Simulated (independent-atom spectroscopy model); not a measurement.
Model calculation of the angle-resolved photoelectron peak ratio of a uniform film on a substrate, with effective attenuation lengths from TPP-2M inelastic mean free paths (nominal band gaps) corrected for elastic scattering by the single-scattering albedo, Dirac-Hartree-Slater cross sections, magic-angle geometry in the dipole approximation. Angles are from the surface normal. Film Nb (8.28 g/cm³) on SiO₂ (2.2 g/cm³), photon energy 1253.6 eV, peaks Nb 3d5/2 (film) and O 1s (substrate).

Attenuation lengths: 1.51 nm for the film peak in the film, 1.11 nm for the substrate peak in the film and 2.05 nm in the substrate.

Question: The model is R = R∞·[1 − exp(−d/(L_f cos θ))]/exp(−d/(L_s cos θ)), with L_f and L_s the lengths of the film and substrate peaks in the film, and R∞ = 1.560 the ratio of the two bulk signals. How thick is the film?

```csv
emission angle (°),film/substrate ratio
0,8.71
10,9.05
20,10.2
30,12.6
40,17.7
45,22.6
50,30.7
55,45.8
```

Answer: d = 2.2 nm. At normal emission 1 − exp(−d/L_f) = 0.767 and exp(−d/L_s) = 0.137, which gives R ≈ 8.71.
